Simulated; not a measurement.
Computed properties of TePb$_{2}$S

TePb$_{2}$S:
```yaml
crystal:
  lattice:
    - [4.38972, 0.00000, 0.00000]
    - [0.00000, 4.38972, 0.00000]
    - [0.00000, 0.00000, 6.21042]
  atoms:
    - { symbol: Te, position: [0.50000, 0.50000, 0.00000] }
    - { symbol: Pb, position: [0.00000, 0.00000, 0.00000] }
    - { symbol: Pb, position: [0.50000, 0.50000, 0.50000] }
    - { symbol: S, position: [0.00000, 0.00000, 0.50000] }
```

Space group P4/mmm (No. 123); conventional cell a = b = 4.390 Å, c = 6.210 Å, α = β = γ = 90.00°.

Method: PBEsol (plane waves, PAW). Structure relaxed to zero pressure with the same functional. Other levels are named where they apply.

### Cell and energy

```yaml
volume_per_atom: 29.92 Å³
density: 7.97 g/cm³
Formation energy from the elements (no fitted shifts): -0.36 eV/atom
```

### Electronic structure

```yaml
electronic_character: no gap, with almost no states at the Fermi level (zero-gap or semimetallic)
Density of states at the Fermi level: 0.00 states/eV per atom (mean over ±0.08 eV)
HSE06 gap on the PBEsol cell: 0.27 eV (a hybrid on a coarse mesh can open a false gap in a semimetal)
Gap with spin–orbit coupling: about 0.11 eV on the mesh and path
```

### Mechanics

```yaml
Bulk modulus (Birch–Murnaghan fit): 49.8 GPa
Pressure derivative B′: 4.3
```

### Phonons

```yaml
highest_zone_centre_frequency: 97 cm^-1
zone_centre_stability: unstable, softest mode 70i cm⁻¹
```

The first step of the workflow began from a Materials Project structure, measured or hypothetical; the Crystallography Open Database copy checked does not list it. With Te and S taken as one species the cell has the higher symmetry Fm-3m, so it may be an ordered model of a mixed-site phase. Its standing as an ambient phase is unchecked. The cell was relaxed with PBEsol under the symmetry of its start. As this level gives no gap, phonon frequencies hold no LO–TO term and depend on the k-mesh and smearing (Fermi–Dirac, 0.1 eV here). The references are the lowest solids computed at this level, not always the standard phases. Spin–orbit coupling is left out wherever it is not named.

Potentials: the later of the program's two PAW sets.
